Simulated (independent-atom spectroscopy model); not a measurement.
Line intensities are computed for a thin foil, without absorption or detector efficiency. Only a fixed set of main lines is modelled (Kα, Kβ; from Sc Lℓ, Lη, Lα, Lβ1-4,6,15, Lγ1-3; from Gd Mα and Mβ, which are rough), and Siegbahn partners within 80 eV are merged at their weighted mean. Lines under 0.5 % are left out. Conditions: 200 keV beam, spectrum up to 10 keV.

Problem. Every element of the compound shows at least one peak. Which elements are present, and in what ratio?

```
energy (keV)  relative intensity
       0.183                 9.4
       1.582                54.1
       1.633                15.0
       2.377                 3.7
       2.519                 1.1
       2.696               100.0
       2.834                36.3
       2.906                 8.5
       2.923                0.69
       3.001                 6.7
       3.144                 2.5
       3.364                 1.5
       6.753                 1.4
       7.650                30.2
       8.607                 2.5
       8.709                13.0
       8.847                 3.3
       9.048                 5.2
```

In this model the signal per atom, relative to the largest, is 0.174 for the peak at 0.183, 1.00 for the peak at 1.582, 0.616 for the peak at 2.696.

Solution. LuBRh₃. Assignments: 0.183 B Kα1,2, 1.582 Lu Mα1,2, 1.633 Lu Mβ, 2.377 Rh Lℓ, 2.519 Rh Lη, 2.696 Rh Lα1,2, 2.834 Rh Lβ1, 2.906 Rh Lβ3,4, 2.923 Rh Lβ6, 3.001 Rh Lβ2,15, 3.144 Rh Lγ1, 3.364 Rh Lγ2,3, 6.753 Lu Lℓ, 7.650 Lu Lα1,2, 8.607 Lu Lβ4, 8.709 Lu Lβ1, 8.847 Lu Lβ3, 9.048 Lu Lβ2,15. Intensity over signal per atom gives B 9.4/0.174 ≈ 54, Lu 54.1/1.00 ≈ 54, Rh 100.0/0.616 ≈ 160, in the ratio 1 : 1 : 3.
